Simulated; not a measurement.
BaSe (rock salt, Fm-3m), r²SCAN (plane waves, PAW): ε∞ = 4.75, cell volume 73.42 Å³. Infrared-active transverse modes:

| ω_TO (cm⁻¹) | oscillator strength S_xx (e²/amu) |
|---|---|
| 106.6 | 0.1281 |

Question: Compute the static dielectric constant.

Answer: Each mode adds (4.921e7/V) S/ω²: 7.55. So ε0 = 12.3.

Question: What LO frequency does the Lyddane–Sachs–Teller relation give?

Answer: ω_LO = ω_TO √(ε0/ε∞) = 172 cm⁻¹.

The cell was relaxed with r²SCAN under the symmetry of its start; phonons on a q-mesh show no instability. Spin–orbit coupling is left out wherever it is not named.

Potentials: the later of the program's two PAW sets.
